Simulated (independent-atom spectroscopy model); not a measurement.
## YbNi₂: calculated X-ray and electron spectroscopy data

Density 10.784 g/cm³ (from a cell in the Crystallography Open Database); formula mass 290 g/mol; mass fractions Yb 59.6 %, Ni 40.4 %.

**Electron mean free paths.** Calculated: TPP-2M for λ, Dirac partial waves of free atoms for elastic scattering, and the effective attenuation length L = λ(1 − 0.738 ω), ω being the single-scattering albedo. The TPP-2M gap parameter is set to 0, which shortens the paths if the solid is an insulator. Both formulas are extrapolated above 2 keV.

TPP-2M valence count per formula unit: 28; free-electron plasmon energy 29.4 eV.

| energy (eV) | inelastic λ (nm) | elastic (nm) | transport (nm) | albedo | attenuation length (nm) |
| --- | --- | --- | --- | --- | --- |
| 200 | 0.528 | 0.330 | 1.07 | 0.331 | 0.399 |
| 1200 | 1.68 | 0.819 | 4.23 | 0.285 | 1.33 |
| 1400 | 1.89 | 0.889 | 5.04 | 0.273 | 1.51 |
| 1550 | 2.04 | 0.939 | 5.68 | 0.265 | 1.65 |
| 2000 | 2.49 | 1.08 | 7.80 | 0.242 | 2.05 |
| 5000 | 5.21 | 1.84 | 27.2 | 0.161 | 4.59 |
| 5780 | 5.87 | 2.02 | 33.6 | 0.148 | 5.22 |
| 8000 | 7.69 | 2.48 | 54.4 | 0.124 | 6.98 |

**Electron-excited X-ray lines.** Calculated thin-foil intensities (RBEB ionisation, xraylib yields and rates) for an ideal detector. Only a fixed set of main lines is modelled (Kα, Kβ; from Sc Lℓ, Lη, Lα, Lβ1-4,6,15, Lγ1-3; from Gd Mα and Mβ, which are rough), and Siegbahn partners within 80 eV are merged at their weighted mean. Lines under 0.5 % are left out.

Conditions: 60 keV beam, spectrum up to 20 keV.

```
energy (keV)  assignment  relative intensity
       0.743       Ni Lℓ                 7.4
       0.760       Ni Lη                 1.9
       0.851    Ni Lα1,2               100.0
       0.868      Ni Lβ1                27.5
       0.940    Ni Lβ3,4                 5.3
       1.522    Yb Mα1,2                87.1
       1.570       Yb Mβ                22.5
       6.545       Yb Lℓ                 1.8
       7.411    Yb Lα1,2                39.8
       7.472    Ni Kα1,2                80.4
       8.265    Ni Kβ1,3                10.9
       8.313      Yb Lβ4                 3.1
       8.402      Yb Lβ1                16.1
       8.537      Yb Lβ3                 4.1
       8.757   Yb Lβ2,15                 6.8
       9.780      Yb Lγ1                 2.9
      10.121    Yb Lγ2,3                 1.8
```

**Photon attenuation.** Calculated by the mixture rule from the Elam, Ravel and Sieber tables (narrow beam).

```tsv
hν (keV)	μ/ρ (cm²/g)	half-value layer (mm)	photo (%)	coherent (%)	incoherent (%)
1.92	3041	0.000211	99.7	0.3	0.0
2.89	1383	0.000465	99.5	0.5	0.0
5	353.5	0.00182	98.5	1.5	0.0
8.048	104.4	0.00615	96.4	3.6	0.1
17.48	66.48	0.00967	97.5	2.4	0.1
30	15.70	0.0409	94.3	5.1	0.7
40	7.245	0.0887	91.3	7.1	1.5
59.54	2.536	0.253	84.5	10.9	4.6
156	0.8292	0.775	80.7	6.4	12.9
356	0.1680	3.83	42.8	6.8	50.4
```
